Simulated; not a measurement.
**Property card for TiGe**

TiGe:
Space group I4₁md (No. 109); a = b = 3.2982 Å, c = 13.2489 Å, α = β = γ = 90.00°

| atom | site | symmetry | x | y | z |
|---|---|---|---|---|---|
| Ti | 4a | 2mm. | 0.0000 | 0.0000 | 0.7579 |
| Ge | 4a | 2mm. | 0.0000 | 0.0000 | 0.1581 |
(The calculation used a cell of 4 atoms; values per cell refer to that cell.)

Space group I4_1md (No. 109); conventional cell a = b = 3.2982 Å, c = 13.2489 Å, α = β = γ = 90.00°.

Method: the unnamed program at the PBE level (PAW). The cell and atoms are relaxed at this level. Other levels are named where they apply.

### Cell and energy

```yaml
volume_per_atom: 18.02 Å³
density: 5.55 g/cm³
Formation energy from the elements (no fitted shifts): -256 meV/atom
```

### Electronic structure

```yaml
electronic_character: metallic (no gap)
Density of states at the Fermi level: 0.94 states/eV per atom (mean over ±0.08 eV)
```

### Mechanics

```yaml
Bulk modulus (Birch–Murnaghan fit): 102 GPa
Pressure derivative B′: 3.6
```

A made-up cell: these elements were put on the sites of a structure type; neither database checked (COD, Materials Project) lists it. Its standing as an ambient phase is unchecked. The PBE relaxation kept the symmetry of its start; whether a distortion lowers the energy is not shown. The run is not spin-polarised. The references are the lowest solids computed at this level, not always the standard phases. Scalar-relativistic: spin–orbit coupling is off unless named, which matters more the heavier the elements.

Potentials: the later of the program's two PAW sets.
